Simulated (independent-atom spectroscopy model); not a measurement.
## X-ray reflectivity of Sc / SiC

Simulated: specular X-ray reflectivity by Parratt recursion with Névot-Croce roughness and Henke factors; no beam divergence or background; θ is the grazing angle of incidence, not 2θ. Photon energy 17479.3 eV; layers from the top.

| layer | density (g/cm³) | thickness (nm) | roughness of its top (nm) |
| --- | --- | --- | --- |
| Sc | 2.98 | 7.56 | 0.13 |
| SiC | 3.21 | substrate | 0.56 |

(θ (°), log₁₀ R): (0.100, -0.02), (0.150, -1.54), (0.200, -2.15), (0.250, -2.43), (0.300, -2.75), (0.350, -3.14), (0.400, -3.49), (0.450, -3.66), (0.500, -3.75), (0.550, -3.89), (0.600, -4.11), (0.650, -4.33), (0.700, -4.46), (0.750, -4.52), (0.800, -4.60), (0.850, -4.74), (0.900, -4.89), (0.950, -5.01), (1.000, -5.07), (1.050, -5.14), (1.100, -5.23), (1.150, -5.34), (1.200, -5.43), (1.250, -5.51), (1.300, -5.57), (1.350, -5.64), (1.400, -5.72), (1.450, -5.80), (1.500, -5.87), (1.550, -5.93), (1.600, -5.99), (1.650, -6.06), (1.700, -6.13), (1.750, -6.19), (1.800, -6.25), (1.850, -6.31), (1.900, -6.37), (1.950, -6.43), (2.000, -6.49), (2.050, -6.54), (2.100, -6.60), (2.150, -6.66), (2.200, -6.71), (2.250, -6.77), (2.300, -6.82), (2.350, -6.87), (2.400, -6.93), (2.450, -6.98), (2.500, -7.03), (2.550, -7.08)

The reflectivity stays below one half from 0.15° on. Away from its ends the grid shows no minima deeper than 0.02 in log₁₀ R, and log₁₀ R is -7.1 at 2.55°.
